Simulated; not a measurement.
Data:

CoMo:
```
CoMo
1.0
    0.00000     2.39947     2.39947
    2.39947     0.00000     2.39947
    2.39947     2.39947     0.00000
Co Mo
1 1
Direct
  0.00000   0.00000   0.00000
  0.50000   0.50000   0.50000
```

This is the PBEsol-relaxed structure.

Task: All from PBEsol in a plane-wave PAW code, unless another level is named. Give the density of states at the Fermi level.

Result: 1.8 states/eV per atom (mean over ±0.08 eV).

Task: And the formation energy from the elements (no fitted shifts)?

Result: 0.79 eV/atom.

Space group Fm-3m (rock salt). The start of the workflow was typed in or built on a structure type; neither database checked (COD, Materials Project) lists it. Its standing as an ambient phase is unchecked. The cell was relaxed with PBEsol under the symmetry of its start. At this level the phase is mechanically unstable. The workflow began spin-polarised and lost its moments. Its formation energy is positive at this level, so the cell is also unstable against the elements. The references are the lowest solids computed at this level, not always the standard phases. Spin–orbit coupling is left out wherever it is not named.

Potentials: the earlier of the program's two PAW sets. The files were generated under PBE; for other functionals the program regenerates the frozen cores, and for LDA and PBEsol the local potential too.
